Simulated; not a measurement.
## Is this Zn2InO stable against decomposition?

Level of theory: DFT PBE, scalar-relativistic, plane waves, PAW. All cells share a 420 eV cutoff and Γ-centred k meshes spaced at most about 0.3 Å⁻¹ (about 0.25 or finer for metals, 2π included). No spin polarisation.

Formation energies are uncorrected and refer to the elements' standard structures at the same level (O₂ as a molecule).

All energies are static (0 K, no zero-point motion). In Zn2InO P4/mmm an odd number of electrons in the primitive cell allows no gap without spin; a larger cell or a magnetic state could open one.

The competitors are the elements and 9 reference phases of this chemical system (from databases or known types, among them In2O3, InO2, Zn3In, Zn3In2O6, Zn5O12, ZnIn2O4, ZnIn3, ZnO), relaxed at the same level; other known phases may be missing.

The candidate was reached from: Ho2InAg type (P4/mmm).

```cif
data_structure
_symmetry_space_group_name_H-M 'P4/mmm'
_symmetry_Int_Tables_number 123
_cell_length_a 2.9111
_cell_length_b 2.9111
_cell_length_c 7.1982
_cell_angle_alpha 90.000
_cell_angle_beta 90.000
_cell_angle_gamma 90.000
_cell_volume 61.00
loop_
_atom_site_label
_atom_site_type_symbol
_atom_site_symmetry_multiplicity
_atom_site_Wyckoff_symbol
_atom_site_fract_x
_atom_site_fract_y
_atom_site_fract_z
_atom_site_occupancy
Zn1 Zn 2 g 0.00000 0.00000 0.67953 1
In1 In 1 c 0.50000 0.50000 0.00000 1
O1 O 1 d 0.50000 0.50000 0.50000 1
```

Task: Into what would it decompose?

Result: Its formation energy is -0.162 eV/atom. The lowest competing mixture at this composition is this:

| phase | space group | source | share of atoms | ΔE_f (eV/atom) |
| --- | --- | --- | --- | --- |
| Zn | - | element | 0.2500 | -0.0039 |
| In | - | element | 0.2500 | -0.0017 |
| ZnO | P6_3mc (No. 186) | Materials Project | 0.5000 | -1.424 |

The lowest database cells of Zn (-0.0039) and In (-0.0017) lie slightly below the reference, hence the non-zero entries.

The mixture lies at -0.713 eV/atom, and the candidate lies 0.55 eV/atom above it. The candidate matches no cell in the subsets of the Crystallography Open Database and the Materials Project at hand. The margin is far too high for a likely synthesis.
